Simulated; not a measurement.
## Property card for Y

Y:
```xyz
4
Lattice="3.5392 0.0000 0.0000 -1.7696 3.0650 0.0000 0.0000 0.0000 11.3781" Properties=species:S:1:pos:R:3 pbc="T T T"
Y      0.0000     0.0000     0.0000
Y      0.0000     0.0000     5.6890
Y      0.0000     2.0434     2.8445
Y      1.7696     1.0217     8.5335
```

Space group P6_3/mmc (No. 194), dhcp (α-La type); conventional cell a = b = 3.5392 Å, c = 11.3781 Å, α = β = 90.00°, γ = 120.00°.

Method: the unnamed program at the PBEsol level (PAW). Structure relaxed to zero pressure with the same functional. Other levels are named where they apply.

### Cell and energy

```
Property             Result
---------------  ----------
Volume per atom    30.86 Å³
Density          4.78 g/cm³
```

### Electronic structure

```
Item                                                                       Result
------------------------------------  -------------------------------------------
Electronic character                                            metallic (no gap)
Density of states at the Fermi level  1.6 states/eV per atom (mean over ±0.08 eV)
Gap with spin–orbit coupling                                      none (metallic)
```

### Magnetism

```
Property                                           Value
--------------  ----------------------------------------
Magnetic order  non-magnetic (starting moments vanished)
```

### Mechanics

```
Quantity                                                                                           Value
--------------------------------------------  ----------------------------------------------------------
Bulk modulus (Birch–Murnaghan fit)                                                              42.0 GPa
Pressure derivative B′                                                                               3.1
Elastic constants (relaxed ions, GPa)         C11 = 76.3, C12 = 27.5, C13 = 20.0, C33 = 87.2, C44 = 23.4
Mechanical stability                                              stable (all eigenvalues of C positive)
Hill bulk and shear moduli                                                             41.6 and 25.5 GPa
Young's modulus                                                                                 63.5 GPa
Poisson's ratio                                                                                     0.25
Debye temperature from the elastic constants                                                       243 K
```

### Phonons

```
Quantity                                       Result
-----------------------------  ----------------------
Highest zone-centre frequency                142 cm⁻¹
Zone-centre stability          no imaginary mode at Γ
```

The workflow started from a Materials Project entry (that database holds measured and hypothetical structures alike). Its sites differ from those of the usual phase in this space group: another stacking or structure type. Symmetry was held in the PBEsol relaxation. The workflow began spin-polarised and lost its moments. As this level gives no gap, shear constants depend on the k-mesh and smearing (Fermi–Dirac, 0.1 eV here). As this level gives no gap, phonon frequencies hold no LO–TO term and depend on the k-mesh and smearing (Fermi–Dirac, 0.1 eV here). Axis ratios of metals converge slowly with the k-mesh, so a and c are less sure than the volume. Scalar-relativistic: spin–orbit coupling is off unless named, which matters more the heavier the elements.

Potentials: the later of the program's two PAW sets.
